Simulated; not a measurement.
Relaxed-ion elastic tensor of Yb (fcc (Cu type), Fm-3m) in GPa (Voigt order), LDA in a plane-wave PAW code; density 9.68 g/cm³, 29.68 Å³ per atom.

```tsv
	1	2	3	4	5	6
1	27.8	22.7	22.7	0.0	0.0	0.0
2	22.7	27.8	22.7	0.0	0.0	0.0
3	22.7	22.7	27.8	0.0	0.0	0.0
4	0.0	0.0	0.0	27.2	0.0	0.0
5	0.0	0.0	0.0	0.0	27.2	0.0
6	0.0	0.0	0.0	0.0	0.0	27.2
```

Task: Is the crystal mechanically stable?

Result: Yes: the smallest eigenvalue of C is 5.2 GPa.

Task: Work out the Voigt and Reuss bounds. Is their mean of use?

Result: K_V = 24.4, K_R = 24.4; G_V = 17.3, G_R = 5.6 GPa. The bounds lie so far apart that a Hill average or a Debye temperature from it would say little.

Symmetry was held in the LDA relaxation. The workflow began spin-polarised and lost its moments. The volume lies over 15 % below that of the usual cell of this phase: another minimum, or an error of the functional. The 4f shell is in the valence. No Hubbard U is applied. As this level gives no gap, shear constants depend on the k-mesh and smearing (Fermi–Dirac, 0.1 eV here). Spin–orbit coupling is left out wherever it is not named.

Potentials: the later of the program's two PAW sets.
